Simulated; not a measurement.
InAs (zinc blende, space group No. 216), a = b = c = 6.1083 Å, α = β = γ = 90.00°; the cell used has 2 atoms.

This is the r²SCAN-relaxed structure.

Question: All from r²SCAN (plane waves, PAW), unless another level is named. Give the Bader charges.

Answer: As -0.84, In +0.84 e.

Space group F-43m (zinc blende). The cell was relaxed with r²SCAN under the symmetry of its start.

Potentials: the later of the program's two PAW sets.
